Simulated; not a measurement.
hypothetical Ag (diamond)

Space group Fd-3m, origin choice 1 (No. 227); a = 6.218 Å, b = 6.218 Å, c = 6.218 Å, α = 90.00°, β = 90.00°, γ = 90.00°

```tsv
atom	site	symmetry	x	y	z
Ag	8a	-43m	0.0000	0.0000	0.0000
```
(The calculation used a cell of 2 atoms; values per cell refer to that cell.)

The volume is varied about the relaxed value V₀ at fixed cell shape. Symmetry pins the atoms to their sites.

These are PBE (plane waves to 420 eV, PAW, scalar-relativistic) values and carry that method's errors. k mesh 13×13×13 (Γ-centred), Fermi-Dirac smearing 0.05 eV. Energies are smeared free energies. Ag was placed on the diamond prototype; in this space group it isn't among the measured cells at hand, so it is a hypothetical phase, unless it forms under other conditions; the measured ambient cells at hand have space group No. 225. Ag was relaxed with its symmetry unable to fall. The zero of ΔE is the relaxed starting cell. The last digit holds for this mesh only.

```csv
V (Å³/atom),ΔE (meV/atom)
28.246,11.7
28.697,6.4
29.147,2.7
29.598,0.7
30.049,0.0
30.499,0.6
30.950,2.4
31.401,5.2
31.852,8.9
```

**Question.** What is the fitted pressure derivative B₀′?

**Answer.** 5.7.

**Question.** What bulk modulus B₀ follows from a third-order Birch-Murnaghan fit?

**Answer.** 30.2 GPa.

(A scan under strain: stresses follow from slopes of the energy per volume, elastic moduli from its curvatures.)
